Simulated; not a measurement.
Simulated powder pattern, Co Kα, λ = 1.79026 Å (kinematic, ideal powder, no thermal factors, no anomalous dispersion; the 30 strongest lines at most, above 1 %, up to 2θ = 90°):

| 2θ (°) | I/Imax (%) |
|---|---|
| 19.71 | 22 |
| 30.47 | 75 |
| 38.41 | 8.2 |
| 40.03 | 17 |
| 45.25 | 100 |
| 46.67 | 52 |
| 47.03 | 37 |
| 48.20 | 47 |
| 51.46 | 3.7 |
| 54.06 | 6.4 |
| 61.78 | 5.9 |
| 62.27 | 3.9 |
| 63.42 | 8.9 |
| 64.39 | 5.9 |
| 69.35 | 17 |
| 69.62 | 31 |
| 76.99 | 5.2 |
| 78.87 | 8.0 |
| 81.11 | 5.4 |
| 83.46 | 5.8 |
| 85.36 | 6.8 |
| 86.14 | 16 |
| 86.39 | 1.0 |
| 86.85 | 7.9 |
| 87.16 | 8.9 |
| 89.93 | 7.6 |

The pattern belongs to a structure relaxed with the unnamed program at the PBEsol level (PAW).

Which compound is it?
(A) AlAg, Cmcm (Ag on 4c, Al on 4c)
(B) Al2O3, corundum
(C) Ag, A15 (β-W type)
(D) AgW, CsCl type

A, AlAg, Cmcm (Ag on 4c, Al on 4c)

Give the lattice parameters.

a = 2.818 Å, b = 10.462 Å, c = 4.487 Å.

The start of the workflow was typed in or built on a structure type; neither database checked (COD, Materials Project) lists it. Its standing as an ambient phase is unchecked. Symmetry was held in the PBEsol relaxation; whether a distortion lowers the energy is not shown. No spin polarisation was allowed. Axis ratios of metals converge slowly with the k-mesh, so a and c are less sure than the volume.

Potentials: the earlier of the program's two PAW sets. The files were generated under PBE; for other functionals the program regenerates the frozen cores, and for LDA and PBEsol the local potential too.
